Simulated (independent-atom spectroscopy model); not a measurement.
# K₃SnHF₈: photoelectron survey

Material: K₃SnHF₈, density 2.876 g/cm³ (from a DFT-relaxed cell). Peak areas are calculated for a homogeneous solid (computed cross sections, dipole angular factors, TPP-2M paths, tabulated binding energies of the elements, no chemical shifts). The TPP-2M gap parameter is set to 0, which shortens the paths if the solid is an insulator. At this photon energy non-dipole terms are ignored and TPP-2M is extrapolated. Listed are full shells bound by more than 14 eV, with kinetic energy above 150 eV and area above 1 % of the strongest (a doublet is listed only if both partners pass the cuts on binding and kinetic energy, and then whole if its stronger partner passes 1 %); Auger lines and the 2s levels of N, O and F are left out, and shallow levels are bands in real solids.

Input settings:

```yaml
task: "xps"
elements: ["K", "Sn", "H", "F"]
counts: [3, 1, 1, 8]
density: 2.876   # g/cm^3
photon_energy: 2984.3   # eV
source_analyser_angle: 54.7   # deg
valence_electrons: 64
tpp_gap_parameter: 0.0   # eV
```

Conditions: photon energy 2984.3 eV, 54.7° between source and analyser.

Peaks as binding energy (eV) (assignment, relative intensity): 18.3 (K 3p, 3.1), 23.9 (Sn 4d5/2, 5.1), 24.9 (Sn 4d3/2, 3.6), 34.8 (K 3s, 4.4), 83.6 (Sn 4p, 15.3), 137.1 (Sn 4s, 5.3), 294.6 (K 2p3/2, 19.4), 297.3 (K 2p1/2, 10.1), 378.6 (K 2s, 32.8), 484.9 (Sn 3d5/2, 36.2), 493.2 (Sn 3d3/2, 25.4), 685.4 (F 1s, 100.0), 714.6 (Sn 3p3/2, 46.3), 756.5 (Sn 3p1/2, 24.1), 884.7 (Sn 3s, 19.2).

No peak is listed for H: its lines are not excited, lie outside the range or fall under the cut.
